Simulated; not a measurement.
A run. Input:

Input:
```yaml
crystal:
  lattice:
    - [3.6763928827, 0.0, 0.0]
    - [-1.8381964413, 3.1838496307, 0.0]
    - [0.0, 0.0, 5.6759729434]
  atoms:
    - { symbol: Y, position: [0.3333333333, 0.6666666667, 0.75] }
    - { symbol: Y, position: [0.6666666667, 0.3333333333, 0.25] }
kpoints:
  mp_grid: { grid: [13, 13, 7] }
  band_path:
    path:
      - [[0.0, 0.0, 0.0], [0.5, 0.0, 0.0], [0.3333333333, 0.3333333333, 0.0], [0.0, 0.0, 0.0], [0.0, 0.0, 0.5], [0.5, 0.0, 0.5], [0.3333333333, 0.3333333333, 0.5], [0.0, 0.0, 0.5]]  # Γ-M-K-Γ-A-L-H-A
      - [[0.5, 0.0, 0.5], [0.5, 0.0, 0.0]]  # L-M
      - [[0.3333333333, 0.3333333333, 0.5], [0.3333333333, 0.3333333333, 0.0]]  # H-K
    npoints: 12
hamiltonian:
  xc: r2scan
  dispersion: d4
  pseudopotentials: { kind: paw }
scf:
  n_extra_bands: 8
  convergence: { dr2_threshold: 0.0000000001 }
  occupations: { method: gaussian, width: 0.1 }
checkpoint: { write: metal.run }
output:
  forces: true
  stress: true
  eigenvalues: true
  cutoff_correction: 700 eV
  dos:
    e_range: [-15.0, 12.0]
    de: 0.05
    nscf_kmesh: { grid: [19, 19, 11] }
    projected: { site_lists: { cell: [Y] } }
```

Output (shortened):

```
Pseudopotential: Y, paw, valence charge 11
Functional definition: r2SCAN
Crystal: 2 atoms, lattice volume = 66.438 Å³
Basis set: ecut = 500 eV, 1701 PW (Γ), exchange–correlation on 108×108×180 points (64 copies of the dense FFT grid, shifted against one another)
Bands: 19, of which v1, the nominal top of the filled ones, is band 11 counted from 1 (10 counted from 0)
Symmetry: 24 space group operations
Space group: P63/mmc (ITA 194), of the structure as read, at distance tolerance 4.1e-5 Å
k-points: 84 of 1183
SCF iter   1: F=—  HF=-7719.517619 eV  |F-HF|=—  |Δ(HF+E_count)|=         —  Δρ=5.22e-3  dr2=1.78e-2  dr2_τ=3.23e-3  ethr=1.77e-3  ⟨swp⟩=5.2  Hψ=6949  notcnv=0
preconditioner: auto → Kerker (q_TF=auto, 2.269 Å⁻¹)
SCF iter   2: F=—  HF=-7719.568456 eV  |F-HF|=—  |Δ(HF+E_count)|=   5.08e-2  Δρ=3.49e-3  dr2=8.24e-3  dr2_τ=2.26e-4  ethr=8.10e-5  ⟨swp⟩=2.7  Hψ=3508  notcnv=0  defer=159
SCF iter   3: F=—  HF=-7719.569831 eV  |F-HF|=—  |Δ(HF+E_count)|=   1.37e-3  Δρ=5.61e-4  dr2=2.46e-4  dr2_τ=5.50e-5  ethr=3.75e-5  ⟨swp⟩=2.2  Hψ=2115  notcnv=0  defer=159
SCF iter   4: F=—  HF=-7719.569981 eV  |F-HF|=—  |Δ(HF+E_count)|=   1.50e-4  Δρ=1.90e-4  dr2=1.37e-5  dr2_τ=1.22e-6  ethr=1.12e-6  ⟨swp⟩=2.2  Hψ=2211  notcnv=0  defer=159
SCF iter   5: F=—  HF=-7719.569980 eV  |F-HF|=—  |Δ(HF+E_count)|=   8.26e-7  Δρ=1.84e-5  dr2=1.58e-7  dr2_τ=5.28e-8  ethr=6.25e-8  ⟨swp⟩=2.0  Hψ=1709  notcnv=0  defer=159
SCF iter   6: F=—  HF=-7719.569981 eV  |F-HF|=—  |Δ(HF+E_count)|=   5.59e-7  Δρ=4.75e-6  dr2=2.04e-8  dr2_τ=1.66e-9  ethr=7.17e-10  ⟨swp⟩=2.0  Hψ=2259  notcnv=0  defer=159
SCF iter   7: F=—  HF=-7719.569981 eV  |F-HF|=—  |Δ(HF+E_count)|=   4.14e-9  Δρ=1.20e-6  dr2=9.36e-10  dr2_τ=7.72e-11  ethr=9.29e-11  ⟨swp⟩=2.0  Hψ=1683  notcnv=0  defer=159
SCF iter   8: F=-7719.569981 eV  HF=-7719.569981 eV  |F-HF|=2.55e-11  |Δ(HF+E_count)|=  3.67e-10  Δρ=2.62e-7  dr2=3.95e-11  dr2_τ=6.21e-12  ethr=1.00e-12  ⟨swp⟩=8.2  Hψ=6208  notcnv=0
SCF 1 converged in 8 iterations: F = -7719.569981 eV  dr2 = 3.95e-11
NSCF: frozen V_eff on 111 k-points
NSCF: frozen V_eff on 240 k-points
SCF converged after 8 iterations
Free energy (F): -7719.569981 eV
Harris-Foulkes:  -7719.569981 eV  (|F-HF|=2.55e-11)
Internal energy: -7719.549601 eV  (E = F + TS)
E sigma→0 (E₀):  -7719.559791 eV
Entropy (-TS):   -0.020380 eV (-10.190 meV/atom)
Estimated correction to a cutoff of 700 eV: -0.002460 eV
Fermi energy:    9.241728 eV
--- Per-component energies (eV) ---
  E_band       = -263.258372
  E_kinetic    = 607.542965
  E_local      = -1234.119010  (includes V_loc(G=0)·N_el)
  E_nonlocal   = 99.685656
  E_hartree    = 390.314174
  E_xc         = -334.496273
  E_vxc        = -441.991029  (∫ρ·V_xc dr)
  E_paw        = -5683.285091  (= ΣΔE_a)
  E_vpaw       = -99.194156  (= ΣTr[D̂ρ^β])
  E_aug_tail   = 0.000007  (compensation charges beyond the density's cutoff)
  E_vtau       = 24.188736  (kinetic-family band-sum trace: ∫τ·v_τ [+ j·A + Jᵃ·Aᵃ] dr)
  E_ewald      = -1564.735892
  E_disp       = -0.148230  (pairwise vdW)
  E_core_change = -0.307907  (= ΣΔE_core)
  E_smearing   = -0.020380  (= −TS)
  E_closure    = 0.000000  (closes the sum)
  Σ components = -7719.569981   (vs F -7719.569981, Δ=0.00e0)
  [band-id]    e_kinetic+e_local+e_nonlocal+2·e_hartree+e_vxc+e_vpaw+e_augmentation_tail+e_vtau = -263.258485   (vs E_band -263.258372, Δ=-1.13e-4)
--- Forces (eV/Å), atoms counted from 1 ---
  atom   1  Y      0.00000000     0.00000000     0.00000000
  atom   2  Y      0.00000000     0.00000000     0.00000000
  max |Σ_I F_I| component: 9.25e-18 eV/Å
--- Stress (GPa, compression-positive) ---
       -0.004273       0.000000       0.000000
        0.000000      -0.004273       0.000000
        0.000000       0.000000       0.004532
  P = ⅓ Tr σ = -0.0013 GPa (-0.013 kbar)
--- Band table (eV; the first three rows and the last of 84) ---
  k-point 0: bands = ["-34.9818", "-34.9014", "-14.6230", "-14.1302", "-14.1302", "-14.0348", "-14.0348", "-14.0013", "4.3322", "7.3799", "10.0938", "11.1773", "11.1773", "11.6520", "11.8665", "11.8665", "12.2455", "12.2455", "14.2241"]
  k-point 1: bands = ["-34.9778", "-34.9054", "-14.5939", "-14.1255", "-14.1255", "-14.0396", "-14.0396", "-14.0339", "4.4734", "7.2667", "9.9992", "11.0936", "11.0936", "11.5024", "11.7334", "11.7334", "12.4847", "12.4847", "14.3044"]
  k-point 2: bands = ["-34.9668", "-34.9167", "-14.5115", "-14.1242", "-14.1124", "-14.1124", "-14.0529", "-14.0529", "4.8794", "6.8713", "9.9390", "10.9981", "10.9981", "11.1043", "11.4497", "11.4497", "13.0204", "13.0204", "14.3633"]
  k-point 83: bands = ["-34.9046", "-34.9029", "-14.4914", "-14.4857", "-14.3425", "-14.2977", "-14.1084", "-14.0988", "8.5598", "8.5978", "9.0295", "9.2110", "9.5881", "9.7523", "12.0538", "12.5319", "14.0308", "14.1487", "16.0418"]
```

Cost: roughly 26 core-seconds on shared cores.

Space group P6_3/mmc (hcp (Mg type)). The cell was relaxed with r²SCAN+D4 under the symmetry of its start. No spin polarisation was allowed. The pairwise dispersion correction was not fitted to metals. Spin–orbit coupling is left out wherever it is not named.

Potentials: the later of the program's two PAW sets.

The program is a plane-wave DFT code.
